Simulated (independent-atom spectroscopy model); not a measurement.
**Angle-resolved photoemission from 10 nm GaN on SiC**

Calculated: angle-resolved photoelectron peak ratio of a uniform film on a substrate, with effective attenuation lengths from TPP-2M inelastic mean free paths (nominal band gaps) corrected for elastic scattering by the single-scattering albedo, Dirac-Hartree-Slater cross sections, magic-angle geometry in the dipole approximation. Angles are from the surface normal. Film GaN (5.77 g/cm³) on SiC (3.21 g/cm³), photon energy 5414.7 eV, peaks Ga 2s (film) and Si 1s (substrate).

Attenuation lengths: 5.53 nm for the film peak in the film, 4.88 nm for the substrate peak in the film and 5.94 nm in the substrate.

The ratio is R = R∞·[1 − exp(−d/(L_f cos θ))]/exp(−d/(L_s cos θ)), with L_f and L_s the first two lengths and R∞ = 0.6987 the ratio of the bulk signals, which holds the third.

```
emission angle (°)  film/substrate ratio
                 0                  4.53
                10                  4.71
                20                  5.28
                30                  6.52
                40                  9.18
                45                  11.7
                50                  15.9
                55                  23.8
```
